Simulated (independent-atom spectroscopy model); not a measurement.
## Ion backscattering of MnNbP

Material: MnNbP, density 7.207 g/cm³ (from a DFT-relaxed cell). Calculated for a thin film: kinematic factor at the mean atomic weight, Rutherford cross section in the laboratory frame with L'Ecuyer screening, area = atoms × cross section. Energy loss, isotope splitting and nuclear resonances are left out, resolution is ideal, and atoms about as light as the ion give no peak.

Input settings:

```yaml
task: "rbs"
elements: ["Mn", "Nb", "P"]
counts: [1, 1, 1]
density: 7.207   # g/cm^3
ion: "He"
ion_energy: 2.0   # MeV
scattering_angle: 170   # deg
```

Conditions: 2 MeV ⁴He ions, scattering angle 170°.

| energy (keV) | assignment | relative intensity | kinematic factor | cross section (b/sr) |
| --- | --- | --- | --- | --- |
| 1194 | P | 13.1 | 0.5970 | 0.286 |
| 1497 | Mn | 37.1 | 0.7485 | 0.811 |
| 1685 | Nb | 100.0 | 0.8427 | 2.19 |
